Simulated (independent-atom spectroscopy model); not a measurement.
## X-ray reflectivity of Ag / GaAs

Model calculation of the specular X-ray reflectivity by Parratt recursion with Névot-Croce roughness and Henke factors; no beam divergence or background; θ is the grazing angle of incidence, not 2θ. Photon energy 8047.8 eV; layers from the top.

```
layer  density (g/cm³)  thickness (nm)  roughness of its top (nm)
   Ag             9.54            31.4                       0.22
 GaAs             5.32       substrate                       0.45
```

(θ (°), log₁₀ R): (0.080, -0.02), (0.110, -0.02), (0.140, -0.03), (0.170, -0.03), (0.200, -0.04), (0.230, -0.05), (0.260, -0.06), (0.290, -0.07), (0.320, -0.09), (0.350, -0.12), (0.380, -0.16), (0.410, -0.28), (0.440, -0.63), (0.470, -0.77), (0.500, -1.20), (0.530, -1.18), (0.560, -1.28), (0.590, -1.73), (0.620, -1.64), (0.650, -1.57), (0.680, -1.90), (0.710, -2.19), (0.740, -1.93), (0.770, -1.95), (0.800, -2.32), (0.830, -2.51), (0.860, -2.23), (0.890, -2.23), (0.920, -2.57), (0.950, -2.83), (0.980, -2.54), (1.010, -2.47), (1.040, -2.73), (1.070, -3.10), (1.100, -2.86), (1.130, -2.70), (1.160, -2.85), (1.190, -3.24), (1.220, -3.21), (1.250, -2.95)

The reflectivity stays below one half from 0.44° on. Away from its ends the grid shows 7 minima deeper than 0.02 in log₁₀ R, and log₁₀ R is -2.9 at 1.25°.
